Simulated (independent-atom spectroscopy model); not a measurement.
Calculated thin-foil intensities (RBEB ionisation, xraylib yields and rates) for an ideal detector. Only a fixed set of main lines is modelled (Kα, Kβ; from Sc Lℓ, Lη, Lα, Lβ1-4,6,15, Lγ1-3; from Gd Mα and Mβ, which are rough), and Siegbahn partners within 80 eV are merged at their weighted mean. Lines under 0.5 % are left out. Conditions: 120 keV beam, spectrum up to 20 keV.

Question: Every element of the compound shows at least one peak. Which elements are present, and in what ratio?

| energy (keV) | relative intensity |
| --- | --- |
| 0.743 | 1.7 |
| 0.851 | 23.4 |
| 0.868 | 6.4 |
| 0.940 | 1.2 |
| 2.905 | 3.7 |
| 3.112 | 1.1 |
| 3.286 | 100.0 |
| 3.487 | 39.1 |
| 3.559 | 10.1 |
| 3.608 | 0.74 |
| 3.714 | 11.0 |
| 3.922 | 4.4 |
| 4.160 | 1.9 |
| 5.177 | 0.92 |
| 5.843 | 22.6 |
| 6.438 | 1.5 |
| 6.457 | 10.0 |
| 6.571 | 2.1 |
| 6.844 | 3.8 |
| 7.472 | 22.8 |
| 7.484 | 1.7 |
| 7.784 | 0.88 |
| 8.265 | 3.1 |

In this model the signal per atom, relative to the largest, is 0.936 for the peak at 0.851, 1.00 for the peak at 3.286, 0.904 for the peak at 5.843.

Answer: EuIn₄Ni. Assignments: 0.743 Ni Lℓ, 0.851 Ni Lα1,2, 0.868 Ni Lβ1, 0.940 Ni Lβ3,4, 2.905 In Lℓ, 3.112 In Lη, 3.286 In Lα1,2, 3.487 In Lβ1, 3.559 In Lβ3,4, 3.608 In Lβ6, 3.714 In Lβ2,15, 3.922 In Lγ1, 4.160 In Lγ2,3, 5.177 Eu Lℓ, 5.843 Eu Lα1,2, 6.438 Eu Lβ4, 6.457 Eu Lβ1, 6.571 Eu Lβ3, 6.844 Eu Lβ2,15, 7.472 Ni Kα1,2, 7.484 Eu Lγ1, 7.784 Eu Lγ2,3, 8.265 Ni Kβ1,3. Intensity over signal per atom gives Ni 23.4/0.936 ≈ 25, In 100.0/1.00 ≈ 100, Eu 22.6/0.904 ≈ 25, in the ratio 1 : 4 : 1.
